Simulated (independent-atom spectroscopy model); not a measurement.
Sr₃ZnPtO₆: X-ray fluorescence

Material: Sr₃ZnPtO₆, density 6.63 g/cm³ (from a DFT-relaxed cell). Calculated with the Sherman equation for a thick sample under monochromatic light: primary fluorescence only, ideal detector. Only a fixed set of main lines is modelled (Kα, Kβ; from Sc Lℓ, Lη, Lα, Lβ1-4,6,15, Lγ1-3; from Gd Mα and Mβ, which are rough), and Siegbahn partners within 80 eV are merged at their weighted mean. Lines under 1 keV or 0.3 % are left out.

Conditions: 30 keV photons, incidence 30°, take-off 60° from the surface.

| energy (keV) | assignment | relative intensity | depth (μm) |
| --- | --- | --- | --- |
| 8.266 | Pt Lℓ | 0.74 | 9.2 |
| 8.631 | Zn Kα1,2 | 8.6 | 10 |
| 9.362 | Pt Lα2 | 1.9 | 12 |
| 9.443 | Pt Lα1 | 17.3 | 12 |
| 9.572 | Zn Kβ1,3 | 1.4 | 12 |
| 10.854 | Pt Lβ4 | 1.7 | 13 |
| 11.071 | Pt Lβ1 | 12.2 | 13 |
| 11.235 | Pt Lβ3 | 2.1 | 13 |
| 11.248 | Pt Lβ2,15 | 4.0 | 13 |
| 12.942 | Pt Lγ1 | 2.3 | 13 |
| 13.273 | Pt Lγ2 | 0.44 | 13 |
| 13.361 | Pt Lγ3 | 0.48 | 11 |
| 14.142 | Sr Kα1,2 | 100.0 | 12 |
| 15.832 | Sr Kβ1,3 | 19.3 | 14 |
| 16.085 | Sr Kβ2 | 2.5 | 15 |

The depth is the 1/e sampling depth of each line in this geometry.

Problem. How do the shares of the listed intensity compare with the atomic fractions?

Solution. Sr: 69.6 % of the intensity, 27.3 % of the atoms; Pt: 24.7 % of the intensity, 9.1 % of the atoms; Zn: 5.8 % of the intensity, 9.1 % of the atoms. Excitation, fluorescence yield and absorption in the matrix differ from line to line. No peak is listed for O (not excited, outside the range or under the cut).
